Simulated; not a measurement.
BP in space group Pm-3n (No. 223; B on 6c, P on 6d) at seven volumes, plane-wave PAW PBE, scaled uniformly. One row is withheld.

```csv
V (Å³/atom),P (GPa),gap on the k-mesh (eV)
13.272,13.81,0.47
13.710,8.53,0.53
14.147,?,?
14.585,0.00,0.63
15.022,-3.43,0.68
15.460,-6.40,0.72
15.898,-8.97,0.76
```

Q: Fit the shown pressures and predict the withheld one.

A: P = (3/2)B₀(x^(7/2) − x^(5/2))[1 + (3/4)(B′ − 4)(x − 1)] with x = (V₀/V)^(2/3). Least squares on the six rows gives V₀ = 14.585 Å³/atom, B₀ = 123 GPa, B′ = 3.78. At V = 14.147, x = 1.0205 and P = 3.97 GPa. The run itself gave 3.96 GPa.

Q: Do the same for the gap.

A: A parabola in y = ln(V/V₀) gives E_g = 0.63 + (1.6)y + (-1)y² eV; at y = -0.0305 that is 0.58 eV. The run gave 0.58 eV.

The start of the workflow was typed in or built on a structure type; neither database checked (COD, Materials Project) lists it. It is not the phase usual at ambient conditions (space group No. 216). The PBE relaxation kept the symmetry of its start; its stability against distortions is not shown here.

Potentials: the later of the program's two PAW sets.
